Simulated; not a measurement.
P:
```
P
1.0
    0.00000     2.69031     2.69031
    2.69031     0.00000     2.69031
    2.69031     2.69031     0.00000
P
2
Direct
  0.00000   0.00000   0.00000
  0.25000   0.25000   0.25000
```

Relaxed with PBEsol. Special points in fractions of this cell's reciprocal vectors: Γ (0.000, 0.000, 0.000); X (0.500, 0.000, 0.500); U (0.625, 0.250, 0.625); K (0.375, 0.375, 0.750); L (0.500, 0.500, 0.500); W (0.500, 0.250, 0.750).

Problem. List the band energies nearest the Fermi level at these points for plane-wave PAW PBEsol.

Solution. In eV from the Fermi level of a 13×13×13 k-mesh (7.62 eV there, 7.54 eV on a 20×20×20 mesh, so all values can shift together by that difference); about four levels below and three above (degenerate sets whole), none deeper than 8.9 eV; … stands for higher levels left out; points with the same levels are listed once.

```csv
k,below,above
Γ,-3.09 -0.12 -0.12 -0.12,5.80 …
X,-5.76 -5.76 -1.47 -1.47,5.98 5.98 8.76 8.76
U,-6.79 -5.39 -1.13,1.53 4.30 4.32
L,-4.39 -4.39 -2.45,1.12 1.12 5.75
W,-6.42 -6.42,1.57 1.57 2.27 2.27
```

Space group Fd-3m (diamond). The start of the workflow was typed in or built on a structure type; neither database checked (COD, Materials Project) lists it. It is not the phase usual at ambient conditions (space group No. 64). The cell was relaxed with PBEsol under the symmetry of its start. At this level the phase is mechanically unstable.

Potentials: the later of the program's two PAW sets.
